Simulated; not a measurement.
Pr$_{3}$Pb:
```
CELL_PARAMETERS angstrom
      5.04639     0.00000     0.00000
      0.00000     5.04639     0.00000
      0.00000     0.00000     5.04639
ATOMIC_POSITIONS crystal
  Pr 0.50000 0.00000 0.50000
  Pr 0.00000 0.50000 0.50000
  Pr 0.50000 0.50000 0.00000
  Pb 0.00000 0.00000 0.00000
```
The run started spin-polarised and ended with the Pr moments ferromagnetically aligned.

Relaxed with r²SCAN. Special points in fractions of this cell's reciprocal vectors: Γ (0.000, 0.000, 0.000); X (0.000, 0.500, 0.000); M (0.500, 0.500, 0.000); R (0.500, 0.500, 0.500).

Q: List the band energies nearest the Fermi level at these points for r²SCAN in a plane-wave PAW code.

A: In eV from the Fermi level; about four levels below and three above (degenerate sets whole), none deeper than 8.9 eV; … stands for higher levels left out; points with the same levels are listed once.

| k | below | above |
|---|---|---|
| Γ ↑ | -0.51 -0.14 -0.14 -0.14 | 0.07 0.07 … |
| X ↑ | -0.69 -0.52 -0.52 -0.51 | 0.07 0.22 0.30 |
| M ↑ | -0.20 -0.18 -0.18 -0.13 | 0.08 0.16 0.16 |
| R ↑ | -0.83 -0.83 -0.83 -0.47 -0.47 -0.47 | 0.14 0.14 0.14 |
| Γ ↓ | -0.42 -0.42 -0.21 -0.21 -0.21 | 0.11 0.11 0.11 |
| X ↓ | -3.17 -1.42 -1.42 -1.10 | 0.54 1.03 1.73 |
| M ↓ | -8.58 -2.21 -2.21 -2.09 | 0.36 0.85 0.85 |
| R ↓ | -0.95 -0.95 -0.95 -0.25 -0.25 -0.25 | 1.59 2.20 2.20 2.20 |

Space group Pm-3m (Cu3Au type). The workflow started from a Materials Project entry (that database holds measured and hypothetical structures alike); the Crystallography Open Database files this formula in space group No. 221, but the cells were not matched. Its standing as an ambient phase is unchecked. The cell was relaxed with r²SCAN under the symmetry of its start; its stability against distortions is not shown here. Magnetic state: ferromagnetic, the only order run, not a proven ground state. The 4f shell is in the valence, and the state reached may lie above the lowest one. Other orbital occupations within this spin state were not tried. No Hubbard U is applied. Scalar-relativistic: spin–orbit coupling is off unless named, which matters more the heavier the elements.

Potentials: the later of the program's two PAW sets.
